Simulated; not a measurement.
TaAgO3 at seven volumes, DFT-LDA with PAW potentials, shape and atoms relaxed at each. Near zero pressure the cell is all but centrosymmetric, R-3c (No. 167; Ta on 6b, O on 18e, Ag on 6a). The atoms are free to move off-centre to polar R3c (No. 161), and do so clearly at the two largest volumes. One row is withheld.

| V (Å³/atom) | P (GPa) | gap on the k-mesh (eV) |
|---|---|---|
| 10.558 | ? | ? |
| 10.906 | 15.69 | 1.61 |
| 11.254 | 7.17 | 1.62 |
| 11.603 | 0.00 | 1.65 |
| 11.951 | -6.06 | 1.69 |
| 12.299 | -10.50 | 1.96 |
| 12.647 | -13.67 | 2.05 |

### Question
Fit the shown pressures and predict the withheld one.

### Answer
P = (3/2)B₀(x^(7/2) − x^(5/2))[1 + (3/4)(B′ − 4)(x − 1)] with x = (V₀/V)^(2/3). Least squares on the six rows gives V₀ = 11.594 Å³/atom, B₀ = 212 GPa, B′ = 6.51. At V = 10.558, x = 1.0644 and P = 26.83 GPa. The run itself gave 24.06 GPa, in a cell that has turned polar (R3c), so the fit reaches across a change of structure.

### Question
Do the same for the gap.

### Answer
A parabola in y = ln(V/V₀) gives E_g = 1.65 + (2.4)y + (29)y² eV; at y = -0.0936 that is 1.69 eV. The run gave 1.94 eV, so one smooth curve does not hold: the atoms have moved off-centre in this cell, as at the two largest volumes, and the gap is wider in all three polar cells.

The workflow started from an entry of the Crystallography Open Database (COD), which files the formula under the polar space group No. 161. In LDA the polar displacement all but vanishes near zero pressure. Each other volume was relaxed from that nearly centrosymmetric structure, to forces of 0.01 eV/Å, so the strained cells that stayed nearly centrosymmetric, above all the one at 11.951 Å³/atom, may have stopped short of a polar minimum. Where the polar distortion sets in is therefore uncertain. Whether it is the stable phase at ambient conditions was not checked. The cell was relaxed with LDA under the symmetry of its start; phonons on a q-mesh show no instability. The run is not spin-polarised. Scalar-relativistic: spin–orbit coupling is off unless named, which matters more the heavier the elements.

Potentials: the later of the program's two PAW sets.
